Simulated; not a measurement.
# Notes on CaC

```yaml
crystal:
  lattice:
    - [0.00000, 2.50127, 2.50127]
    - [2.50127, 0.00000, 2.50127]
    - [2.50127, 2.50127, 0.00000]
  atoms:
    - { symbol: Ca, position: [0.50000, 0.50000, 0.50000] }
    - { symbol: C, position: [0.00000, 0.00000, 0.00000] }
```

Single point with PBE, no spin polarisation. Cutoff 420 eV, PAW datasets, 12×12×12 Γ-centred k mesh, methfessel-paxton filling (width 0.0636 eV).

- Formation energy: 1.32 eV an atom against the elements' usual phases (free molecules for gases, crystals otherwise, with no correction for O₂ or N₂), so at this geometry it isn't bound against them. Relaxing would lower it.
- Stress: The pressure is 10.9 GPa (compression positive), so with the atoms held at these fractions the cell would first expand.
- Contacts: Ca–C at 2.50 Å: least valence density 0.24 e/Å³ and ELF 0.14 there. These are pseudo-fields; inside the PAW spheres they differ from the all-electron ones.
- Forces: The forces vanish by the symmetry of the sites.
- At the Fermi level: It is a metal, with about 3.9 states/eV a cell as the mean within 0.25 eV of the Fermi level, mostly C p (89 %).

Origin: a known structure type with other elements, at an estimated volume, so it need not be a known compound. Caveats: many states at the Fermi level without spin polarisation, so a magnetic state may lie lower.

Time and hardware: the run behind this (2 atoms in its input) took 13 s of wall time on one thread (processor not recorded). Command: `dft run input.yaml --threads 1 --pin off --max-ram 2560MiB --backend cpu --events-out ev --progress --plain --runs-dir out`. The program was a development build.
